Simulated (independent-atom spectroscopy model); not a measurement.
## Photoelectron survey of Yb₂InPd₂

Material: Yb₂InPd₂, density 10.056 g/cm³ (from a DFT-relaxed cell). Simulated survey. Each area is atoms × Dirac-Hartree-Slater cross section × dipole angular factor (unpolarised light) × TPP-2M mean free path, with flat transmission and tabulated elemental binding energies, so there are no chemical shifts. The TPP-2M gap parameter is set to 0, which shortens the paths if the solid is an insulator. Listed are full shells bound by more than 14 eV, with kinetic energy above 150 eV and area above 1 % of the strongest (a doublet is listed only if both partners pass the cuts on binding and kinetic energy, and then whole if its stronger partner passes 1 %); Auger lines and the 2s levels of N, O and F are left out, and shallow levels are bands in real solids.

Conditions: photon energy 1486.7 eV, 54.7° between source and analyser.

| binding energy (eV) | assignment | relative intensity |
| --- | --- | --- |
| 16.9 | In 4d5/2 | 8.6 |
| 17.7 | In 4d3/2 | 6.0 |
| 24.1 | Yb 5p3/2 | 7.6 |
| 30.3 | Yb 5p1/2 | 3.6 |
| 50.9 | Pd 4p3/2 | 15.7 |
| 52.0 | Yb 5s | 3.9 |
| 55.7 | Pd 4p1/2 | 8.1 |
| 73.5 | In 4p | 15.2 |
| 87.1 | Pd 4s | 7.4 |
| 122.9 | In 4s | 4.5 |
| 182.4 | Yb 4d5/2 | 94.8 |
| 191.2 | Yb 4d3/2 | 65.5 |
| 335.2 | Pd 3d5/2 | 100.0 |
| 339.7 | Yb 4p3/2 | 49.6 |
| 340.5 | Pd 3d3/2 | 68.8 |
| 388.7 | Yb 4p1/2 | 20.8 |
| 443.9 | In 3d5/2 | 64.9 |
| 451.4 | In 3d3/2 | 44.6 |
| 480.5 | Yb 4s | 16.7 |
| 532.3 | Pd 3p3/2 | 72.0 |
| 559.9 | Pd 3p1/2 | 35.3 |
| 665.3 | In 3p3/2 | 37.6 |
| 671.6 | Pd 3s | 24.1 |
| 703.2 | In 3p1/2 | 17.9 |
| 827.2 | In 3s | 11.6 |
